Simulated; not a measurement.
A generated cell, not matched to a known phase here, of Cd$_{4}$SeO$_{3}$: C2/m (No. 12), mS16; a = 11.4342 Å, b = 3.4815 Å, c = 6.7748 Å, α = γ = 90.00°, β = 97.53°; O 4i (0.262, 0.000, 0.304); Se 2b (0.000, 0.500, 0.000); O 2c (0.500, 0.500, 0.500); Cd 4i (0.374, 0.000, 0.614); Cd 4i (0.133, 0.000, 0.801). Method: PBE (plane waves to 420 eV, PAW, scalar-relativistic). Element references, the lowest calculated here: Cd (P6₃/mmc), Se (P3₁21), O (C2/m, ferromagnetic, forced by one molecule a cell; α-O2 is antiferromagnetic); gases are represented by their molecular solids.

Question: Estimate the formation energy of this C2/m form of Cd4SeO3 from the elements that PBE returns for this input.

Answer: -0.79 eV/atom.

Question: How does this cell stand against the other phases calculated?

Answer: It lies 0.12 eV/atom above their hull: Cd4SeO3 → 3 CdO + CdSe (CdSe F-43m, CdO Fm-3m) releases that much. A lower structure of this composition may exist.

This is the hull of the energies calculated here, no anion corrections; phases that were not calculated are missing from it. Values are rounded to 0.01 eV/atom. Not shown to be the ambient phase of their composition (a lower form may be missing, and a cell relaxed within its start's symmetry can be a saddle point): Cd4SeO3 (C2/m). The compounds carry no spin polarisation.
